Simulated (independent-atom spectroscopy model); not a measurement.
## X-ray reflectivity of Bi₂Se₃ / GaN

Simulated: specular X-ray reflectivity by Parratt recursion with Névot-Croce roughness and Henke factors; no beam divergence or background; θ is the grazing angle of incidence, not 2θ. Photon energy 10000 eV; layers from the top.

```
 layer  density (g/cm³)  thickness (nm)  roughness of its top (nm)
Bi₂Se₃             6.37            2.16                        0.1
   GaN             6.15       substrate                       0.24
```

(θ (°), log₁₀ R): (0.100, -0.02), (0.150, -0.02), (0.200, -0.04), (0.250, -0.07), (0.300, -0.94), (0.350, -1.42), (0.400, -1.76), (0.450, -2.03), (0.500, -2.26), (0.550, -2.46), (0.600, -2.63), (0.650, -2.78), (0.700, -2.92), (0.750, -3.04), (0.800, -3.16), (0.850, -3.26), (0.900, -3.36), (0.950, -3.45), (1.000, -3.53), (1.050, -3.61), (1.100, -3.68), (1.150, -3.76), (1.200, -3.83), (1.250, -3.90), (1.300, -3.96), (1.350, -4.03), (1.400, -4.09), (1.450, -4.16), (1.500, -4.22), (1.550, -4.29), (1.600, -4.35), (1.650, -4.41), (1.700, -4.47), (1.750, -4.53), (1.800, -4.59), (1.850, -4.65), (1.900, -4.71), (1.950, -4.76), (2.000, -4.82), (2.050, -4.87)

The reflectivity stays below one half from 0.3° on. Away from its ends the grid shows no minima deeper than 0.02 in log₁₀ R, and log₁₀ R is -4.9 at 2.05°.
